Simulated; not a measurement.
Gd₃InN (anti-perovskite, Pm-3m) under volume change, DFT-r²SCAN with PAW potentials, scaled uniformly.

```
V (Å³/atom)  E − E(relaxed) (meV/atom)     P (GPa)
-----------  -------------------------  ----------
21.097                      (withheld)  (withheld)
21.792                            24.9        6.03
22.488                             5.9        2.79
23.183                             0.0        0.00
23.879                      (withheld)  (withheld)
24.574                            20.4       -4.47
25.270                            43.7       -6.24
```

**Question.** Some entries are withheld; supply them.

**Answer.** 
- 21.097, E − E(relaxed) (meV/atom): 58.9
- 21.097, P (GPa): 9.76
- 23.879, E − E(relaxed) (meV/atom): 5.3
- 23.879, P (GPa): -2.40

**Question.** What does a third-order Birch–Murnaghan fit give for V₀, B₀ and B′?

**Answer.** V₀ = 23.18 Å³/atom, B₀ = 86.0 GPa, B′ = 3.9.

The workflow started from an entry of the Crystallography Open Database (COD). Its standing as an ambient phase is unchecked. The r²SCAN relaxation kept the symmetry of its start; its stability against distortions is not shown here. The final state is ferromagnetic, the only order run, not a proven ground state. The 4f shell is in the valence, and the state reached may lie above the lowest one. Other orbital occupations within this spin state were not tried. No Hubbard U is applied. Scalar-relativistic: spin–orbit coupling is off unless named, which matters more the heavier the elements.

Potentials: the later of the program's two PAW sets.
